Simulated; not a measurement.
**Calculated contact hyperfine fields for NiH12Cl2O6**

Cell: an entry of the Crystallography Open Database (COD), ions relaxed with PBE at fixed cell.

Space group C2/m (No. 12); a = 10.2300, b = 7.0500, c = 6.5700 Å, β = 122.17°.

| site | Wyckoff | site symmetry | x | y | z |
| --- | --- | --- | --- | --- | --- |
| Ni | 2a | 2/m | 0.0000 | 0.0000 | 0.0000 |
| H2 | 8j | 1 | 0.6084 | 0.8050 | 0.2771 |
| H6 | 8j | 1 | 0.4421 | 0.2336 | 0.2247 |
| H10 | 4i | m | 0.1851 | 0.0000 | 0.5479 |
| H12 | 4i | m | 0.2665 | 0.0000 | 0.8316 |
| Cl | 4i | m | 0.2724 | 0.0000 | 0.1553 |
| O16 | 8j | 1 | 0.5364 | 0.7004 | 0.2577 |
| O20 | 4i | m | 0.2862 | 0.0000 | 0.6992 |

One atom of each set is listed; the run and its k-mesh use a cell of 21 atoms with edges of 6.21, 6.21, 6.57 Å.

Method: Kohn–Sham DFT, PBE, plane waves and PAW, scalar-relativistic, collinear spin, 420 eV cutoff, Γ-centred 4×4×4 k-points, Fermi–Dirac smearing 0.02 eV. Start moments as typed (μB): 2 on each Ni, none on the rest.

B_c = (2μ₀/3)μB(ρ↑ − ρ↓), with the spin density averaged over the Thomson radius around the nucleus, 7.77 T per e/Å³, positive along the up direction of the run. The valence column is what the valence and semicore waves of the PAW files give as listed; the rest comes from solving these waves and the inner shells again in each spin's potential.

**Question.** Give the site moments and the Fermi-contact fields.

**Answer.** The cell's net moment is 2.00 μB; the site moments, counted in spheres around the atoms, add up to 1.78 μB, and the difference lies between the spheres. One atom of each set is listed.

| site | m (μB) | B_c (T) | valence column (T) | rest (T) |
| --- | --- | --- | --- | --- |
| Ni | 1.57 | -16.7 | 19.9 | -36.7 |
| H2 | 0.00 | 0.0 | 0.0 | 0.0 |
| H6 | 0.00 | 0.0 | 0.0 | 0.0 |
| H10 | 0.00 | 0.0 | 0.0 | 0.0 |
| H12 | 0.00 | 0.0 | 0.0 | 0.0 |
| Cl | 0.05 | 3.7 | 3.8 | -0.1 |
| O16 | 0.02 | 4.6 | 5.1 | -0.5 |
| O20 | 0.00 | 0.1 | 0.1 | 0.0 |

On Ni the field amounts to -10.6 T per μB of the site's moment: core polarisation sets it against the moment.

All moments on Ni are parallel here (one such atom a cell), as the cell imposes; many such compounds order antiparallel, where fields on atoms that lie between magnetic neighbours largely cancel. The magnetic order is the one that the run reached from its start moments, not necessarily the measured one. Semilocal functionals underestimate core polarisation, so for a given moment the contact field on a magnetic ion comes out too small, by up to a factor of two. Fields under about 2 T can be off by more than a tenth.

The relaxation (6 steps) took 58 s of wall time (3.7 min of CPU time) and 0.97 GiB at its peak, on 4 threads of Arm Neoverse V1 (aarch64; 8 cores open to the job, memory cap 8.0 GiB, no GPU), a shared host with a load of 0.4 a core.
